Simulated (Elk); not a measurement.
# Momentum density of TiRe (Pm-3m)

```
CELL_PARAMETERS angstrom
3.11800 0.00000 0.00000
0.00000 3.11800 0.00000
0.00000 0.00000 3.11800
ATOMIC_POSITIONS crystal
Ti 0.50000 0.50000 0.50000
Re 0.00000 0.00000 0.00000
```

Computed, not measured; unless marked otherwise by PBEsol, all-electron APW+lo in Elk 11.2.3 with local patches, scalar-relativistic. k mesh 10×10×10, Fermi-Dirac smearing of 0.027 eV, RKmax 7.5. Cell and positions are as listed in the database, not relaxed. This phase needn't be the one found at ambient conditions.

The momentum density of the 41 electrons in bands (cores left out) is summed up to 8 bohr⁻¹ and integrated over planes: J(p) = ∬ ρ(p) d²p⊥, in electrons a cell per bohr⁻¹, impulse approximation, no correlation correction.

(1) What are the directional profiles (Cartesian directions)?

(2) How many electrons have |p| along the first direction under 4 bohr⁻¹?

Results:

(1) 

```tsv
p (bohr⁻¹)	J[100]	J[110]	J[111]
0.00	10.439	10.942	11.280
0.25	10.488	10.614	10.744
0.50	9.648	9.569	9.428
0.75	8.672	8.310	8.274
1.00	6.793	6.848	6.815
1.25	5.235	5.221	5.017
1.50	3.894	3.806	3.996
1.75	2.827	2.861	2.865
2.00	2.222	2.247	2.208
2.25	1.826	1.803	1.785
2.50	1.509	1.482	1.502
2.75	1.223	1.250	1.281
3.00	1.080	1.090	1.074
3.25	0.978	0.981	0.969
3.50	0.906	0.897	0.899
3.75	0.826	0.827	0.834
4.00	0.758	0.759	0.761
```

(2) Twice the area under J[100] is 31.86 (the cutoff trims the planes, and the coarse grid in p adds an error of a per cent or so) of 41; the rest lies at higher momentum, in the tails that orthogonality to the cores and any tightly bound shells give, or beyond the cutoff.

Keep in mind: no spin-orbit coupling on heavy atoms; this read-out of Elk was held against a second program or published values on a few crystals only; momentum cutoff trims the tails of tight shells; anisotropy of a metal carries mesh noise.

Timing: a run of the Elk calculation behind this (2 atoms in its input, one SCF iteration) took 90 s on one thread of Intel Xeon Platinum 8488C (Sapphire Rapids). The command was `OMP_NUM_THREADS=1 elk`. The host was shared with other jobs, which can slow a run.
